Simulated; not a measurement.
YN:
```cif
data_N4Y4
_chemical_formula_sum 'N4 Y4'
_space_group_name_H-M_alt 'Fm-3m'
_space_group_IT_number 225
_space_group_name_Hall '-F 4 2 3'
_cell_length_a 4.90601
_cell_length_b 4.90601
_cell_length_c 4.90601
_cell_angle_alpha 90.000
_cell_angle_beta 90.000
_cell_angle_gamma 90.000
loop_
_atom_site_label
_atom_site_type_symbol
_atom_site_symmetry_multiplicity
_atom_site_Wyckoff_symbol
_atom_site_fract_x
_atom_site_fract_y
_atom_site_fract_z
_atom_site_occupancy
N1 N 4 a 0.00000 0.00000 0.00000 1
Y1 Y 4 b 0.50000 0.50000 0.50000 1
```
(The calculation used a cell of 2 atoms; values per cell refer to that cell.)

Relaxed with PBE.

Decompose the optical modes at the zone centre into irreducible representations, and say which are infrared and Raman allowed.

Point group m-3m: Γ_opt = T1u. Infrared: T1u. Raman: none.

Assign frequencies (DFPT, PBE (plane waves, PAW); without the LO–TO term).

T1u 160 cm⁻¹.

The cell was relaxed with PBE under the symmetry of its start; phonons on a q-mesh show no instability. The run is not spin-polarised.

Potentials: the later of the program's two PAW sets.
